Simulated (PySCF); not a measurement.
# H3BCl2FN (Lewis adduct Cl2FB–NH3, bonded through B and N; SMILES FB(Cl)Cl.N): values from several kinds of calculation

**Molecular properties.** Dipole moment: 6.14 D (PBE/def2-TZVP, PySCF) [1]. Dipole moment: 6.38 D (ωB97X/def2-TZVP, PySCF) [1]. Highest occupied level: -6.73 eV (PBE/def2-TZVP, PySCF) [1]. Highest occupied level: -10.60 eV (ωB97X/def2-TZVP, PySCF) [1]. Mean static polarisability: 50.7 bohr³ (PBE/def2-TZVP, PySCF) [1]. Mean static polarisability: 47.7 bohr³ (ωB97X/def2-TZVP, PySCF) [1]. Orbital gap: 5.59 eV (PBE/def2-TZVP, PySCF) [1]. Orbital gap: 12.40 eV (ωB97X/def2-TZVP, PySCF) [1].

[1] gas phase, geometry TPSSh-D3(BJ)/def2-SVP.

Levels differ between rows, so values are not all on one footing.
